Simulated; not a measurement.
Polymorphs of HfO2, each relaxed with PBE (plane waves, PAW):

A: P2_1/c
a = 5.1619 Å, b = 5.2122 Å, c = 5.3529 Å, α = γ = 90.00°, β = 99.66°

```tsv
atom	site	symmetry	x	y	z
Hf	4e	1	0.2757	0.0429	0.2084
O	4e	1	0.5508	0.2572	0.0234
O	4e	1	0.0671	0.3286	0.3485
```

B: Pca2_1
a = 5.2943 Å, b = 5.0697 Å, c = 5.1018 Å, α = β = γ = 90.00°

```json
[
 {"atom": "Hf", "site": "4a", "symmetry": "1", "x": "0.0326", "y": "0.2663", "z": "0.2400"},
 {"atom": "O", "site": "4a", "symmetry": "1", "x": "0.3654", "y": "0.0676", "z": "0.3832"},
 {"atom": "O", "site": "4a", "symmetry": "1", "x": "0.2292", "y": "0.5372", "z": "0.4898"}
]
```

C: P4_2/nmc
a = b = 3.605 Å, c = 5.265 Å, α = β = γ = 90.00°

```
atom  site  symmetry       x       y       z
----  ----  --------  ------  ------  ------
Hf      2a      -4m2  0.0000  0.0000  0.0000
O       4d      2mm.  0.0000  0.5000  0.1933
```

**Question.** Order them by energy per atom at 0 K (lowest first) at the level PBE.

**Answer.** A (+0 meV/atom), B (+27 meV/atom), C (+53 meV/atom)

**Question.** Give each one's gap.

**Answer.** A 4.04 eV; B 4.37 eV; C 4.67 eV.

Not the usual ambient phase: B and C. All cells were relaxed under the symmetry of their starts (and spin orders); stability against distortions was not tested throughout. Rows with no word on spin ran without spin polarisation. Spin–orbit coupling is left out wherever it is not named.

Energies hold the estimated change up to a 700 eV cutoff; steps of a few meV lie near the error of the meshes.

Potentials: the earlier of the program's two PAW sets.
